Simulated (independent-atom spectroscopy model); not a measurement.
## SeBr: microprobe k-ratios

Material: SeBr, density 4.19 g/cm³ (from a cell in the Crystallography Open Database). Simulated microprobe data: single-scattering Monte Carlo (8000 tracks, Dirac elastic cross sections, Joy-Luo stopping), k-ratios against notional pure-element standards, absorption on the way out, no fluorescence or Coster-Kronig feeding. H to Be give no line.

Beam 20 keV at normal incidence, take-off angle 40°.

| line | mass share (%) | k-ratio | k / mass fraction | escaping fraction | mean depth (nm) |
| --- | --- | --- | --- | --- | --- |
| Se Lα | 49.7 | 0.479 | 0.96 | 0.62 | 710 |
| Br Lα | 50.3 | 0.252 | 0.50 | 0.33 | 710 |

Run: 0.58 s of CPU time on 1 thread of Intel(R) Xeon(R) Processor @ 2.60GHz (shared host), peak memory 0.87 GiB. The time includes the standards where they had not yet been cached.
